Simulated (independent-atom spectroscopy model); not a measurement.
## ErInAu: ion backscattering

Material: ErInAu, density 12.169 g/cm³ (from a cell in the Crystallography Open Database). Simulated ion backscattering from a thin film (Rutherford cross sections with L'Ecuyer screening, mean atomic weights, no energy loss or resonances); ideal resolution, and atoms about as light as the ion give no peak.

Input settings:

```yaml
task: "rbs"
elements: ["Er", "In", "Au"]
counts: [1, 1, 1]
density: 12.169   # g/cm^3
ion: "He"
ion_energy: 2.0   # MeV
scattering_angle: 165   # deg
```

Conditions: 2 MeV ⁴He ions, scattering angle 165°.

| energy (keV) | assignment | relative intensity | kinematic factor | cross section (b/sr) |
| --- | --- | --- | --- | --- |
| 1744 | In | 38.7 | 0.8719 | 3.18 |
| 1820 | Er | 74.3 | 0.9102 | 6.11 |
| 1846 | Au | 100.0 | 0.9232 | 8.22 |

Q: How do the shares of the listed intensity compare with the atomic fractions?

A: Au: 46.9 % of the intensity, 33.3 % of the atoms; Er: 34.9 % of the intensity, 33.3 % of the atoms; In: 18.2 % of the intensity, 33.3 % of the atoms. The Rutherford cross section grows roughly as Z².
